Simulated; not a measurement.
AgI (wurtzite, P6_3mc) under volume change, the unnamed program at the HSE06 level (PAW), shape and atoms relaxed at each volume.

| V (Å³/atom) | E − E(relaxed) (meV/atom) | P (GPa) | gap on the k-mesh (eV) |
|---|---|---|---|
| 33.003 | 28.9 | 3.13 | 2.52 |
| 34.091 | 12.0 | 1.88 | 2.52 |
| 35.179 | 2.8 | 0.85 | 2.53 |
| 36.267 | 0.0 | 0.00 | 2.53 |
| 37.355 | 2.4 | -0.71 | 2.54 |
| 38.443 | 9.3 | -1.29 | 2.54 |
| 39.532 | 19.7 | -1.77 | 2.55 |

Q: What does a third-order Birch–Murnaghan fit give for V₀, B₀ and B′?

A: V₀ = 36.27 Å³/atom, B₀ = 25.8 GPa, B′ = 5.3.

Q: How does the gap respond to pressure near equilibrium?

A: The gap narrows slightly under pressure: dE_g/dP = −(dE_g/d ln V)/B₀ ≈ -5.6 meV/GPa (for the gap sampled on this mesh).

Symmetry was held in the HSE06 relaxation. No spin polarisation was allowed. Scalar-relativistic: spin–orbit coupling is off unless named, which matters more the heavier the elements.

Potentials: the earlier of the program's two PAW sets. The files were generated under PBE; for other functionals the program regenerates the frozen cores, and for LDA and PBEsol the local potential too.
